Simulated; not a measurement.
Data:

CoP:
Space group Pnma (No. 62); a = 5.003 Å, b = 3.232 Å, c = 5.468 Å, α = β = γ = 90.00°

| atom | site | symmetry | x | y | z |
|---|---|---|---|---|---|
| Co | 4c | .m. | 0.0017 | 0.2500 | 0.8046 |
| P | 4c | .m. | 0.1901 | 0.2500 | 0.4173 |

This is the PBEsol-relaxed structure.

All from PBEsol in a plane-wave PAW code, unless another level is named. Estimate the electronic character.

metallic (no gap).

Give the density of states at the Fermi level.

0.49 states/eV per atom (mean over ±0.08 eV).

Next, the formation energy from the elements (no fitted shifts)?

-0.72 eV/atom.

The first step of the workflow began from a Materials Project structure, measured or hypothetical; the Crystallography Open Database files this formula in space group No. 62, but the cells were not matched. Its standing as an ambient phase is unchecked. Symmetry was held in the PBEsol relaxation; whether a distortion lowers the energy is not shown. The run is not spin-polarised. The references are the lowest solids computed at this level, not always the standard phases.

Potentials: the later of the program's two PAW sets.
